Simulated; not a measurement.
Relaxed candidate structures of ZnSnN₂:

A. I-42d (No. 122), tI16, chalcopyrite type; a = b = 4.7455 Å, c = 9.5752 Å, α = β = γ = 90.00°; Zn 4a (0.000, 0.000, 0.000); Sn 4b (0.000, 0.000, 0.500); N 8d (0.250, 0.253, 0.375); non-magnetic

B. Pna2₁ (No. 33), oP16; a = 5.8466 Å, b = 6.7330 Å, c = 5.4742 Å, α = β = γ = 90.00°; Zn 4a (0.083, 0.625, 0.001); Sn 4a (0.088, 0.125, 0.002); N 4a (0.083, 0.126, 0.381); N 4a (0.080, 0.624, 0.376); non-magnetic

C. P4mm (No. 99), tP4; a = b = 4.044 Å, c = 3.665 Å, α = β = γ = 90.00°; N 2c (0.000, 0.500, 0.190); Sn 1b (0.500, 0.500, 0.009); Zn 1a (0.000, 0.000, 0.275); non-magnetic

D. I4₁/amd, origin choice 1 (No. 141), tI16; a = 4.334 Å, b = 4.334 Å, c = 12.660 Å, α = 90.00°, β = 90.00°, γ = 90.00°; N 8d (0.250, 0.000, 0.375); Sn 4a (0.000, 0.000, 0.000); Zn 4b (0.000, 0.000, 0.500); non-magnetic

### Question
Order them by energy per atom (lowest first) at the level r2SCAN (plane waves to 500 eV, PAW, scalar-relativistic).

### Answer
B (reference, the lowest of the structures calculated here), A (+0.007 eV/atom), C (+0.73 eV/atom), D (+1.33 eV/atom)

### Question
Give each candidate's band gap.

### Answer
No gap: C, D. A: 0.39 eV (no spin-orbit coupling); B: 0.53 eV (no spin-orbit coupling).

Probably no minimum, since a slightly shaken restart fell lower: P4mm, tP4, non-magnetic (by 0.48 eV/atom, to P-6m2). 1 run with a doubtful electronic state, a coarser numerical grid, an end not at rest or a source that can't be used is left out. Each run could gain symmetry but not lose that of its start, so entries can be saddle points. All of these are generated cells (placed on structure types, drawn at random, substituted or restacked) that were not matched to a known phase here. Each structure is listed in the lowest spin state found for it. Static energies at zero pressure. Each cell has its own k-point mesh; energy differences are given only to the digits this allows. No spin polarisation in the result. Gaps of cells over 8 atoms come from the SCF mesh and high-symmetry points alone.
